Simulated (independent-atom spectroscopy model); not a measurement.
**Simulated characterisation of TbCd**

Density 8.654 g/cm³ (from a cell in the Crystallography Open Database); formula mass 271 g/mol; mass fractions Tb 58.6 %, Cd 41.4 %.

**X-ray optical constants.** With n = 1 − δ + iβ, δ and β are computed by summing Henke factors over the formula unit; they are rough near edges. The attenuation length counts photoabsorption alone, and no critical angle is given where β exceeds 0.3 δ.

```
hν (eV)          δ          β  attenuation length (μm)  critical angle (°)
  91.84  4.914e-02  3.641e-02                   0.0295                   –
    277  7.155e-03  3.440e-03                    0.104                   –
    303  6.031e-03  2.899e-03                    0.112                   –
    520  2.281e-03  2.048e-03                   0.0926                   –
  524.9  2.285e-03  1.999e-03                   0.0940                   –
 2984.3  1.499e-04  2.859e-05                     1.16               0.992
   4410  7.113e-05  1.435e-05                     1.56               0.683
 8047.8  2.126e-05  2.848e-06                     4.30               0.374
22162.9  3.000e-06  9.616e-08                     46.3               0.140
```

The total electron density is 2.17 per Å³.

**Electron-excited X-ray lines.** Line intensities are computed for a thin foil, without absorption or detector efficiency. Only a fixed set of main lines is modelled (Kα, Kβ; from Sc Lℓ, Lη, Lα, Lβ1-4,6,15, Lγ1-3; from Gd Mα and Mβ, which are rough), and Siegbahn partners within 80 eV are merged at their weighted mean. Lines under 0.5 % are left out.

Conditions: 120 keV beam, spectrum up to 20 keV.

Peaks as energy (keV) (assignment, relative intensity): 1.239 (Tb Mα1,2, 61.6), 1.272 (Tb Mβ, 23.9), 2.767 (Cd Lℓ, 3.7), 2.957 (Cd Lη, 1.1), 3.133 (Cd Lα1,2, 100.0), 3.317 (Cd Lβ1, 38.6), 3.389 (Cd Lβ3,4, 9.7), 3.430 (Cd Lβ6, 0.72), 3.528 (Cd Lβ2,15, 10.1), 3.718 (Cd Lγ1, 4.0), 3.951 (Cd Lγ2,3, 1.8), 5.546 (Tb Lℓ, 3.7), 6.269 (Tb Lα1,2, 89.3), 6.284 (Tb Lη, 1.1), 6.940 (Tb Lβ4, 7.6), 6.977 (Tb Lβ1, 39.2), 7.097 (Tb Lβ3, 10.7), 7.116 (Tb Lβ6, 0.87), 7.367 (Tb Lβ2,15, 15.0), 8.105 (Tb Lγ1, 6.9), 8.413 (Tb Lγ2,3, 4.4).

**Electron mean free paths.** Calculated: TPP-2M for λ, Dirac partial waves of free atoms for elastic scattering, and the effective attenuation length L = λ(1 − 0.738 ω), ω being the single-scattering albedo. The TPP-2M gap parameter is set to 0, which shortens the paths if the solid is an insulator. Both formulas are extrapolated above 2 keV.

TPP-2M valence count per formula unit: 21; free-electron plasmon energy 23.6 eV.

```
energy (eV)  inelastic λ (nm)  elastic (nm)  transport (nm)  albedo  attenuation length (nm)
        100             0.469         0.296            1.28   0.268                    0.376
        200             0.600         0.434            1.68   0.263                    0.484
        300             0.749         0.530            1.81   0.292                    0.587
        700              1.31         0.799            3.05   0.300                     1.02
       1120              1.85          1.00            4.88   0.275                     1.48
       1400              2.19          1.12            6.24   0.260                     1.77
       3270              4.29          1.76            18.1   0.192                     3.69
       8000              8.98          2.94            64.3   0.123                     8.17
```

**Photoelectron survey.** Simulated survey. Each area is atoms × Dirac-Hartree-Slater cross section × dipole angular factor (unpolarised light) × TPP-2M mean free path, with flat transmission and tabulated elemental binding energies, so there are no chemical shifts. The TPP-2M gap parameter is set to 0, which shortens the paths if the solid is an insulator. At this photon energy non-dipole terms are ignored and TPP-2M is extrapolated. Listed are full shells bound by more than 14 eV, with kinetic energy above 150 eV and area above 1 % of the strongest (a doublet is listed only if both partners pass the cuts on binding and kinetic energy, and then whole if its stronger partner passes 1 %); Auger lines and the 2s levels of N, O and F are left out, and shallow levels are bands in real solids.

Conditions: photon energy 9251.7 eV, 54.7° between source and analyser.

Peaks as binding energy (eV) (assignment, relative intensity): 22.6 (Tb 5p3/2, 1.7), 28.7 (Tb 5p1/2, 1.1), 45.6 (Tb 5s, 1.4), 63.9 (Cd 4p, 4.6), 109.8 (Cd 4s, 3.0), 150.5 (Tb 4d, 9.1), 284.1 (Tb 4p3/2, 12.8), 322.4 (Tb 4p1/2, 7.7), 396.0 (Tb 4s, 8.3), 405.2 (Cd 3d5/2, 3.4), 411.9 (Cd 3d3/2, 2.4), 618.4 (Cd 3p3/2, 16.5), 652.6 (Cd 3p1/2, 9.5), 772.0 (Cd 3s, 14.3), 1241.1 (Tb 3d5/2, 24.4), 1276.9 (Tb 3d3/2, 18.2), 1611.0 (Tb 3p3/2, 52.4), 1768.0 (Tb 3p1/2, 30.4), 1968.0 (Tb 3s, 28.9), 3538.0 (Cd 2p3/2, 74.3), 3727.0 (Cd 2p1/2, 42.1), 4018.0 (Cd 2s, 48.9), 7514.0 (Tb 2p3/2, 100.0), 8252.0 (Tb 2p1/2, 39.2), 8708.0 (Tb 2s, 15.3).
